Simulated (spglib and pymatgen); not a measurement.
Total pair distribution g(r) of the ideal crystal, all pairs weighted alike, broadened by a Gaussian of σ = 0.08 Å:

```
r (Å) | g(r)
      1.9 |  0.00
      2.0 |  0.01
      2.1 | ## 0.42
      2.2 | ################# 3.09
      2.3 | ########################### 4.79
      2.4 | ######### 1.56
      2.5 | # 0.11
      2.6 |  0.00
      2.7 |  0.00
      2.8 |  0.00
      2.9 |  0.00
      3.0 |  0.00
      3.1 |  0.00
      3.2 |  0.00
      3.3 |  0.00
      3.4 |  0.00
      3.5 | # 0.10
      3.6 | ######### 1.62
      3.7 | ############################## 5.30
      3.8 | ##################### 3.64
      3.9 | ### 0.52
      4.0 |  0.02
      4.1 |  0.01
      4.2 | ## 0.42
      4.3 | ################ 2.77
      4.4 | ###################### 3.94
      4.5 | ########### 1.98
      4.6 | ####### 1.19
      4.7 | ## 0.30
      4.8 |  0.02
      4.9 |  0.00
      5.0 |  0.01
      5.1 | # 0.21
      5.2 | ######## 1.40
      5.3 | ########### 1.97
      5.4 | ### 0.58
      5.5 |  0.06
      5.6 | ### 0.46
      5.7 | ########### 2.01
      5.8 | ########### 1.86
      5.9 | ## 0.36
      6.0 |  0.01
```

Pick the candidate that matches the pair distribution.
A) CsAu, Pm-3m (No. 221), a = b = c = 4.2828 Å, α = β = γ = 90.00°
B) Au2S, Pn-3m, origin choice 1 (No. 224), a = b = c = 5.2740 Å, α = β = γ = 90.00°
C) RbAu, Pm-3m (No. 221), a = b = c = 4.1046 Å, α = β = γ = 90.00°
D) MgS, Fm-3m (No. 225), a = b = c = 5.2088 Å, α = β = γ = 90.00°

B, Au2S, Pn-3m, origin choice 1 (No. 224), a = b = c = 5.2740 Å, α = β = γ = 90.00°

Other candidates: RbAu, DFT-relaxed, Materials Project mp-30373; MgS, DFT-relaxed, Materials Project mp-1315; CsAu, DFT-relaxed, Materials Project mp-2667.

Structure: Materials Project mp-947, relaxed with DFT. Worked out with spglib and pymatgen to 0.01 Å.
